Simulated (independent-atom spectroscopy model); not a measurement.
k-ratios are calculated against notional pure-element standards by Monte Carlo with 8000 tracks; absorption is included, secondary fluorescence is not, and H to Be give no line.

Q: At 20 keV and take-off angle 40° a compound of density 4.979 g/cm³ gives the k-ratios Sr Lα 0.249, Zn Kα 0.612. It holds only these elements. What is its simplest formula?

A: The composition follows by iterating the matrix correction: SrZn₂, with mass fractions Sr 40.1 %, Zn 59.9 %. The matrix corrections, mass fraction over k-ratio, are Sr 1.61, Zn 0.98; the escaping fractions of the generated X-rays are Sr 0.45, Zn 0.98.

Run: 0.87 s of CPU time on 1 thread of Intel(R) Xeon(R) Processor @ 2.60GHz (shared host), peak memory 0.87 GiB. The time includes the standards where they had not yet been cached.
